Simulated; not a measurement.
One crystal and one scan (energy over volume and axial ratio) at two levels, PBE (plane waves to 420 eV, PAW, scalar-relativistic) and r2SCAN (plane waves to 500 eV, PAW, scalar-relativistic), each from its own relaxed cell and on its own mesh. The cell shown is that of PBE.

LaSe (rock salt)

```
CELL_PARAMETERS angstrom
      0.00000     3.05326     3.05326
      3.05326     0.00000     3.05326
      3.05326     3.05326     0.00000
ATOMIC_POSITIONS crystal
  La 0.00000 0.00000 0.00000
  Se 0.50000 0.50000 0.50000
```

Grid over V/V₀ and (c/a)/(c/a)₀, subscript 0 meaning the relaxed cell; the conventional c axis lies along z; no internal relaxation.

The energy includes the smearing's −TS. LaSe is run without spin polarisation. LaSe was relaxed with its symmetry unable to fall. With partly filled bands, the response to shear is sensitive to the k mesh, so small differences along c/a are uncertain. Percentages come from the unrounded values. Both scans cover V/V₀ from 0.960 to 1.040 and (c/a)/(c/a)₀ from 0.960 to 1.040.

| quantity | PBE | r2SCAN | PBE − r2SCAN |
|---|---|---|---|
| Lattice constant a (Å) | 6.107 | 6.107 | 0.000 |
| Shear modulus C′ = (C11 − C12)/2 (fit, atoms clamped) (GPa) | 75 | 79 | -4 (-5 %) |

PBE gives the lower value for: shear modulus C′. They agree on: lattice constant a (within 0.2 %).

(A scan under strain: stresses follow from slopes of the energy per volume, elastic moduli from its curvatures.)
